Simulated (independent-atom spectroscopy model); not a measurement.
# X-ray reflectivity of ZrO₂ / BN / GaN

Simulated: specular X-ray reflectivity by Parratt recursion with Névot-Croce roughness and Henke factors; no beam divergence or background; θ is the grazing angle of incidence, not 2θ. Photon energy 8047.8 eV; layers from the top.

```csv
layer,density (g/cm³),thickness (nm),roughness of its top (nm)
ZrO₂,5.52,24.8,0.73
BN,1.86,14.5,0.25
GaN,6.15,substrate,0.73
```

(θ (°), log₁₀ R): (0.070, -0.01), (0.090, -0.01), (0.110, -0.01), (0.130, -0.02), (0.150, -0.02), (0.170, -0.02), (0.190, -0.03), (0.210, -0.03), (0.230, -0.04), (0.250, -0.05), (0.270, -0.05), (0.290, -0.07), (0.310, -0.10), (0.330, -0.23), (0.350, -0.86), (0.370, -0.85), (0.390, -1.63), (0.410, -1.12), (0.430, -0.89), (0.450, -1.04), (0.470, -1.69), (0.490, -2.45), (0.510, -1.50), (0.530, -1.32), (0.550, -1.47), (0.570, -1.92), (0.590, -2.85), (0.610, -2.60), (0.630, -2.39), (0.650, -2.63), (0.670, -2.85), (0.690, -2.37), (0.710, -2.10), (0.730, -2.09), (0.750, -2.34), (0.770, -2.99), (0.790, -3.38), (0.810, -2.65), (0.830, -2.42), (0.850, -2.46), (0.870, -2.72), (0.890, -3.21), (0.910, -3.62), (0.930, -3.52), (0.950, -3.66), (0.970, -4.40), (0.990, -3.72), (1.010, -3.13), (1.030, -2.89), (1.050, -2.88), (1.070, -3.07), (1.090, -3.53), (1.110, -4.19), (1.130, -3.75), (1.150, -3.43), (1.170, -3.38), (1.190, -3.52), (1.210, -3.75), (1.230, -3.92), (1.250, -3.98)

The reflectivity stays below one half from 0.35° on. Away from its ends the grid shows 8 minima deeper than 0.02 in log₁₀ R, and log₁₀ R is -4.0 at 1.25°.
